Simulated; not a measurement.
How much do the gradients of MgCl₂O₈ depend on the method?

Cell: a structure deposited in the COD, ions relaxed with PBE at fixed cell.

Space group P2_1/c (No. 14); a = 4.8571, b = 8.4172, c = 7.8730 Å, β = 118.77°.

| site | Wyckoff | site symmetry | x | y | z |
| --- | --- | --- | --- | --- | --- |
| Mg | 2a | -1 | 0.0000 | 0.0000 | 0.0000 |
| Cl | 4e | 1 | 0.3088 | 0.3310 | 0.2478 |
| O7 | 4e | 1 | 0.2793 | 0.1594 | 0.2135 |
| O11 | 4e | 1 | 0.0543 | 0.3810 | 0.2862 |
| O15 | 4e | 1 | 0.6095 | 0.3559 | 0.4267 |
| O19 | 4e | 1 | 0.2967 | 0.4144 | 0.0870 |

One atom of each set is listed.

First run. Method: Kohn–Sham DFT, PBE, plane waves and PAW, scalar-relativistic, 420 eV cutoff, Γ-centred 6×3×4 k-points, Fermi–Dirac smearing 0.02 eV.

| site | V_zz (10²¹ V/m²) | η |
| --- | --- | --- |
| Mg | -0.21 | 0.38 |
| Cl | -2.08 | 0.63 |
| O7 | 19.89 | 0.08 |
| O11 | 19.92 | 0.09 |
| O15 | 20.1 | 0.05 |
| O19 | 18.36 | 0.03 |

Second run. The same atoms and settings, except that the functional is r2SCAN and the cutoff is 500 eV.

(1) What does the second run give?

## Answers

(1) 

| site | V_zz | η | change of V_zz |
| --- | --- | --- | --- |
| Mg | -0.21 | 0.40 | 0.00 |
| Cl | -2.27 | 0.59 | -0.19 |
| O7 | 20.7 | 0.08 | +0.82 |
| O11 | 20.7 | 0.09 | +0.82 |
| O15 | 21.0 | 0.05 | +0.83 |
| O19 | 19.15 | 0.03 | +0.79 |

The largest change of V_zz is on O15, from 20.1 to 21.0. In per cent, |V_zz| changes by +9 on Cl, +4 on O (all sites that start above 0.5).

For the second run: The largest force is 0.8 eV/Å, so the atoms aren't at the calculated equilibrium and relaxing them would move these values.

Time and hardware: of two timed runs behind this (inputs of 22 atoms), the shorter took 1.9 min of wall time and the longer 3.8 min, on 2 threads of Intel Xeon at 2.5 GHz (Skylake/Cascade Lake). Launch command: `dft run input.yaml --threads 2 --pin off --max-ram 5120MiB --backend cpu --events-out ev --progress --plain --runs-dir out`. The hosts were shared, so the times are rough. The program was a development build.
